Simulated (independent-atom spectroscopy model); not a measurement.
Simulated without chemical shifts from Dirac-Slater cross sections, dipole angular factors and TPP-2M paths; analyser transmission is flat. The TPP-2M gap parameter is set to 0, which shortens the paths if the solid is an insulator. Listed are full shells bound by more than 14 eV, with kinetic energy above 150 eV and area above 1 % of the strongest (a doublet is listed only if both partners pass the cuts on binding and kinetic energy, and then whole if its stronger partner passes 1 %); Auger lines and the 2s levels of N, O and F are left out, and shallow levels are bands in real solids. Conditions: photon energy 1486.7 eV, 54.7° between source and analyser; density 6.192 g/cm³.

**Question.** Every element of the compound shows at least one peak. Which elements are present, and in what ratio?

```
binding energy (eV)  relative intensity
               66.2                18.6
               68.0                 9.7
               99.2                 6.8
               99.8                 3.5
              110.8                11.2
              149.7                11.8
              852.7               100.0
              870.0                50.7
             1008.6                30.3
```

In this model the signal per atom, relative to the largest, is 1.00 for the peak at 852.7, 0.118 for the peak at 149.7.

**Answer.** SiNi. Assignments: 66.2 Ni 3p3/2, 68.0 Ni 3p1/2, 99.2 Si 2p3/2, 99.8 Si 2p1/2, 110.8 Ni 3s, 149.7 Si 2s, 852.7 Ni 2p3/2, 870.0 Ni 2p1/2, 1008.6 Ni 2s. Intensity over signal per atom gives Ni 100.0/1.00 ≈ 100, Si 11.8/0.118 ≈ 100, in the ratio 1 : 1.
